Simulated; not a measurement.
Consider the following.

Starting cell, Au (hcp, Mg type):

```
Au
1.0
    5.67397     0.00000     0.00000
   -1.41849     2.45690     0.00000
    2.83698     0.00000     4.76197
Au
4
Direct
  0.04167   0.66667   0.25000
  0.54167   0.66667   0.25000
  0.95833   0.33333   0.75000
  0.45833   0.33333   0.75000
```

The atoms are displaced by Q × the pattern below (from a DFPT mode at L = (0.5, 0.0, 0.5), largest move 1; Q in Å), at fixed cell. It is one choice among 2 degenerate patterns. (q is in reciprocal vectors of the primitive cell; the cell shown is doubled to hold the pattern.)

```tsv
atom	x	y	z
Au3	0.500	-0.866	0.000
Au4	-0.500	0.866	0.000
```

Atoms not listed stay in place.

All values below come from LDA (plane waves to 420 eV, PAW, scalar-relativistic). k mesh 19×19×19 (Γ-centred), Fermi-Dirac smearing 0.05 eV. E stands for the smeared free energy. With partly filled bands, energies and forces of such displacements shift with the k mesh and the smearing. Au was relaxed with its symmetry unable to fall. Spin-orbit coupling is left out, though Au is heavy. The relaxation of Au began in Cmcm and ended in this group. This is one of several known forms of Au; the measured ambient cells at hand have space group No. 225. The zero of ΔE is the undisplaced structure.

The scan covers Q from -0.280 to 0.280 Å in 13 points.

Task: Which space group does the distorted structure have?

Result: Ima2 (No. 46), lowered from P6_3/mmc.

Task: What is the energy change at Q = 0.280 Å?

Result: 278 meV/cell.

Task: What harmonic wavenumber does the curvature at Q = 0 give?

Result: 72 cm⁻¹.

(For displaced atoms, the force is minus the slope of the energy, and its curvature is a force constant, which sets phonon frequencies.)
